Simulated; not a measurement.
# CdSe — field gradients at the nuclei

The cell is a COD entry, ions relaxed with PBE at fixed cell.

```xyz
4
Lattice="4.3000 0.0000 0.0000 -2.1500 3.7239 0.0000 0.0000 0.0000 7.0200" Properties=species:S:1:pos:R:3 pbc="T T T"
Cd    0.0000    2.4826    0.0341
Cd    2.1500    1.2413    3.5441
Se    0.0000    2.4826    2.6686
Se    2.1500    1.2413    6.1786
```

Atom numbers follow the list; atoms alike are taken as one site, whose name carries the number of the first.

Level of theory: DFT, r2SCAN, plane waves and PAW, scalar-relativistic, 500 eV cutoff, Γ-centred 9×9×5 k-points, Fermi–Dirac smearing 0.01 eV.

V_zz is the principal component of the electric field gradient with the largest magnitude, η = (V_xx − V_yy)/V_zz and C_Q = eQV_zz/h.

```json
{"site": "Cd", "atoms (order as listed)": "1, 2", "first shell": "4 Se at 2.63 Å", "V_zz (10²¹ V/m²)": "0.11", "η": "0.00", "C_Q (MHz)": "–"}
{"site": "Se", "atoms (order as listed)": "3, 4", "first shell": "4 Cd at 2.63 Å", "V_zz (10²¹ V/m²)": "0.30", "η": "0.00", "C_Q (MHz)": "–"}
```

An axis of threefold or higher order runs through Cd and Se, so V_zz lies along it and η is zero.

Cd, Se have no stable isotope with a ground-state quadrupole moment in the table, so no C_Q is given.

Without spin–orbit coupling (the program notes it for Cd) the gradients can shift by some per cent, and by up to a factor of two, as the program warns.

Timing: the run behind this (4 atoms in its input) needed 88 s of wall time on one thread of Arm Neoverse N1, with a peak memory of 0.62 GiB. Launch command: `dft run input.yaml --threads 1 --pin off --max-ram 3072MiB --backend cpu --events-out ev --progress --plain --runs-dir out`. The host was shared with other jobs. The program was a development build.
